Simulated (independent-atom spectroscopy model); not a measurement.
Calculated: angle-resolved photoelectron peak ratio of a uniform film on a substrate, with effective attenuation lengths from TPP-2M inelastic mean free paths (nominal band gaps) corrected for elastic scattering by the single-scattering albedo, Dirac-Hartree-Slater cross sections, magic-angle geometry in the dipole approximation. Angles are from the surface normal. Film MgF₂ (3.08 g/cm³) on SrTiO₃ (5.12 g/cm³), photon energy 1486.7 eV, peaks Mg 1s (film) and O 1s (substrate).

Attenuation lengths: 0.678 nm for the film peak in the film, 2.48 nm for the substrate peak in the film and 1.58 nm in the substrate.

Problem. The model is R = R∞·[1 − exp(−d/(L_f cos θ))]/exp(−d/(L_s cos θ)), with L_f and L_s the lengths of the film and substrate peaks in the film, and R∞ = 0.9937 the ratio of the two bulk signals. How thick is the film?

| emission angle (°) | film/substrate ratio |
| --- | --- |
| 0 | 1.24 |
| 10 | 1.26 |
| 20 | 1.31 |
| 30 | 1.41 |
| 40 | 1.56 |
| 45 | 1.68 |
| 50 | 1.82 |
| 55 | 2.03 |

Solution. d = 1.1 nm. At normal emission 1 − exp(−d/L_f) = 0.803 and exp(−d/L_s) = 0.641, which gives R ≈ 1.24.
